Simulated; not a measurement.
With the unnamed program at the r²SCAN+D4 level (PAW), BN in the hexagonal phase (P6_3mc; Pearson symbol hP12) relaxes to a = 2.498 Å, c = 19.778 Å. B on 2a has 3 nearest neighbours from 1.44 Å (trigonal planar); N on 2b has 3 nearest neighbours from 1.44 Å (trigonal planar); B on 2b has 3 nearest neighbours from 1.44 Å (trigonal planar); N on 2b has 3 nearest neighbours from 1.44 Å (trigonal planar). Its formation energy from the elements is -134 kJ/mol-atom, with no fitted shifts.

The Kohn–Sham gap is 4.70 eV (indirect). The valence maximum lies on the K–Γ line, 7 % of the way from K and the conduction minimum at M (3 equivalent valleys). The screened hybrid HSE06 puts the gap at 5.46 eV. The electron mass is 0.25, 0.99, 2.3 mₑ (principal values). The hole mass is 0.66, 3.1, 5.3 mₑ (principal values).

An equation-of-state fit gives a bulk modulus of 31.8 GPa. The relaxed-ion elastic constants in GPa are C11 = 924, C12 = 202, C13 = -1.1, C33 = 33.6, C44 = 5.7. Bader charges are B +2.30, N -2.30 e.

The start of the workflow was typed in or built on a structure type. Its sites differ from those of the usual phase in this space group: another stacking or structure type. Symmetry was held in the r²SCAN+D4 relaxation; its stability against distortions is not shown here. The references are the lowest solids computed at this level, not always the standard phases (solids in place of the gases).

Potentials: the earlier of the program's two PAW sets. The files were generated under PBE; for other functionals the program regenerates the frozen cores, and for LDA and PBEsol the local potential too.
